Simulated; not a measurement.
# LiVOF₄: Electric field gradients

The cell is a computed structure from the Materials Project (it need not be an observed phase).

```cif
data_LiVOF4
_symmetry_space_group_name_H-M 'Cmc2_1'
_symmetry_Int_Tables_number 36
_cell_length_a 3.6216
_cell_length_b 10.2146
_cell_length_c 10.2456
_cell_angle_alpha 90.000
_cell_angle_beta 90.000
_cell_angle_gamma 90.000
loop_
_atom_site_label
_atom_site_type_symbol
_atom_site_symmetry_multiplicity
_atom_site_Wyckoff_symbol
_atom_site_fract_x
_atom_site_fract_y
_atom_site_fract_z
Li Li 4 a 0.5000 0.6165 0.4389
V V 4 a 0.5000 0.6902 0.7482
O O 4 a 0.5000 0.8009 0.2612
F7 F 4 a 0.5000 0.8226 0.8836
F8 F 4 a 0.5000 0.8076 0.6172
F9 F 4 a 0.5000 0.5555 0.8684
F10 F 4 a 0.5000 0.5643 0.6212
```

One atom of each set is listed; the run and its k-mesh use a cell of 14 atoms with edges of 5.42, 5.42, 10.25 Å.

Computed with an electronic-structure code: DFT, r2SCAN, plane waves and PAW, scalar-relativistic, 500 eV cutoff, Γ-centred 6×6×2 k-points, Fermi–Dirac smearing 0.02 eV.

Conventions: |V_zz| ≥ |V_yy| ≥ |V_xx|, η = (V_xx − V_yy)/V_zz, C_Q = eQV_zz/h.

⁷Li: I = 3/2, Q = -40.10 mb; ⁵¹V: I = 7/2, Q = -52.00 mb; O-17: I = 5/2, Q = -25.58 mb. Nuclear quadrupole moments: year-2017 set (Pyykkö).

(1) What field gradients does the calculation give at each kind of site?

Results:

(1) 

```
site  atoms                                            first shell  V_zz (10²¹ V/m²)     η  C_Q (MHz)
  Li      2  4 F at 1.90–2.00 Å; also 1 O at 2.62 Å, 1 F at 2.67 Å            -0.049  0.11      0.047
   V      2                      4 F at 1.80–1.94 Å, 2 O at 1.82 Å             -6.08  0.92       7.65
   O      2         2 V at 1.82 Å, angle 170°; also 1 Li at 2.62 Å              3.12  0.62      -1.93
  F7      2                          1 V at 1.94 Å, 2 Li at 2.00 Å              8.18  0.00          –
  F8      2                     1 V at 1.80 Å; also 1 Li at 2.67 Å              7.37  0.56          –
  F9      2              1 V at 1.85 Å, 1 Li at 1.90 Å, angle 161°              8.47  0.44          –
 F10      2              1 V at 1.83 Å, 1 Li at 1.94 Å, angle 119°              8.78  0.13          –
```

At F7 V_zz points along its one bond to V (within 1°). At F8 V_zz points along its bond to V (within 5°).

F has no stable isotope with a ground-state quadrupole moment in the table, so no C_Q is given.

At this cell the r2SCAN pressure is -6 GPa, so with r2SCAN the cell would shrink if it were relaxed. The entry's cell may itself be off. The largest force is 1.0 eV/Å, so the atoms aren't at the calculated equilibrium and relaxing them would move these values.

Hardware: 1 thread of Arm Neoverse V2 (aarch64; 24 cores open to the job, memory cap 2.5 GiB, no GPU), a shared host with a load of 0.4 a core. Wall time 86 s, CPU time 86 s, peak memory 1 GiB.
